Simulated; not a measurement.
```cif
data_C4
_chemical_formula_sum 'C4'
_space_group_name_H-M_alt 'Fm-3m'
_space_group_IT_number 225
_space_group_name_Hall '-F 4 2 3'
_cell_length_a 3.01018
_cell_length_b 3.01018
_cell_length_c 3.01018
_cell_angle_alpha 90.000
_cell_angle_beta 90.000
_cell_angle_gamma 90.000
loop_
_atom_site_label
_atom_site_type_symbol
_atom_site_symmetry_multiplicity
_atom_site_Wyckoff_symbol
_atom_site_fract_x
_atom_site_fract_y
_atom_site_fract_z
_atom_site_occupancy
C1 C 4 a 0.00000 0.00000 0.00000 1
```

**Question.** How many optical modes are there at Γ, of which symmetry, and which show in IR and Raman spectra?

**Answer.** Point group m-3m, 1 atom in the primitive cell, 3 modes. Γ = T1u. Acoustic: T1u. IR active: none. Raman active: none. Silent: none. (Labels as in phonopy's character tables, standard setting.)

Relaxed structure: LDA, not spin-polarised, no dispersion term. This is a model phase: the elements were set into a structure type, and it need not exist. By spglib and pymatgen, symprec 0.01 Å.
